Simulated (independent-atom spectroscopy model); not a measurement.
**X-ray reflectivity of NbN / Si₃N₄ / SrTiO₃**

Simulated: specular X-ray reflectivity by Parratt recursion with Névot-Croce roughness and Henke factors; no beam divergence or background; θ is the grazing angle of incidence, not 2θ. Photon energy 8047.8 eV; layers from the top.

| layer | density (g/cm³) | thickness (nm) | roughness of its top (nm) |
| --- | --- | --- | --- |
| NbN | 7.33 | 1.74 | 0.58 |
| Si₃N₄ | 2.98 | 4.95 | 0.3 |
| SrTiO₃ | 5.12 | substrate | 0.34 |

(θ (°), log₁₀ R): (0.100, -0.01), (0.150, -0.02), (0.200, -0.03), (0.250, -0.05), (0.300, -0.16), (0.350, -1.72), (0.400, -2.02), (0.450, -1.78), (0.500, -1.71), (0.550, -1.73), (0.600, -1.79), (0.650, -1.88), (0.700, -2.01), (0.750, -2.15), (0.800, -2.32), (0.850, -2.50), (0.900, -2.68), (0.950, -2.84), (1.000, -2.95), (1.050, -3.01), (1.100, -3.03), (1.150, -3.05), (1.200, -3.06), (1.250, -3.10), (1.300, -3.15), (1.350, -3.23), (1.400, -3.33), (1.450, -3.46), (1.500, -3.60), (1.550, -3.77), (1.600, -3.96), (1.650, -4.16), (1.700, -4.35), (1.750, -4.49), (1.800, -4.57), (1.850, -4.60), (1.900, -4.61), (1.950, -4.63), (2.000, -4.66), (2.050, -4.72), (2.100, -4.80), (2.150, -4.90), (2.200, -5.01), (2.250, -5.14), (2.300, -5.29), (2.350, -5.44), (2.400, -5.60), (2.450, -5.76), (2.500, -5.95), (2.550, -6.15), (2.600, -6.38), (2.650, -6.60), (2.700, -6.70), (2.750, -6.60), (2.800, -6.41), (2.850, -6.24), (2.900, -6.11), (2.950, -6.01), (3.000, -5.95), (3.050, -5.92)

The reflectivity stays below one half from 0.35° on. Away from its ends the grid shows 2 minima deeper than 0.02 in log₁₀ R, and log₁₀ R is -5.9 at 3.05°.
